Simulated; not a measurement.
## Property card for ReW

ReW:
```
ReW
1.0
    3.13089     0.00000     0.00000
    0.00000     3.13089     0.00000
    0.00000     0.00000     3.13089
W Re
1 1
Direct
  0.00000   0.00000   0.00000
  0.50000   0.50000   0.50000
```

Space group Pm-3m (No. 221), CsCl type; conventional cell a = 3.1309 Å, b = 3.1309 Å, c = 3.1309 Å, α = 90.00°, β = 90.00°, γ = 90.00°.

Method: r²SCAN in a plane-wave PAW code. Structure relaxed to zero pressure with the same functional. Other levels are named where they apply.

Cell and energy:

- Volume per atom = 15.35 Å³
- Density = 20.02 g/cm³
- Formation energy from the elements (no fitted shifts) = 0.064 eV/atom

Electronic structure:

- Electronic character = metallic (no gap)
- Density of states at the Fermi level = 0.79 states/eV per atom (mean over ±0.08 eV)
- Gap with spin–orbit coupling = none (metallic)

Mechanics:

* **Bulk modulus (Birch–Murnaghan fit)**: 351 GPa
* **Pressure derivative B′**: 4.3
* **Elastic constants (relaxed ions, GPa)**: C11 = 517, C12 = 269, C44 = 182
* **Mechanical stability**: stable (all eigenvalues of C positive)
* **Hill bulk and shear moduli**: 352 and 156 GPa
* **Young's modulus**: 408 GPa
* **Poisson's ratio**: 0.31
* **Debye temperature from the elastic constants**: 374 K

Charges:

- Bader charges = W +0.57, Re -0.57 e

A made-up cell: these elements were put on the sites of a structure type; neither database checked (COD, Materials Project) lists it. Whether it is the stable phase at ambient conditions was not checked. The r²SCAN relaxation kept the symmetry of its start; whether a distortion lowers the energy is not shown. The run is not spin-polarised. As this level gives no gap, shear constants depend on the k-mesh and smearing (Fermi–Dirac, 0.1 eV here). The references are the lowest solids computed at this level, not always the standard phases. Scalar-relativistic: spin–orbit coupling is off unless named, which matters more the heavier the elements.

Potentials: the earlier of the program's two PAW sets. The files were generated under PBE; for other functionals the program regenerates the frozen cores, and for LDA and PBEsol the local potential too.
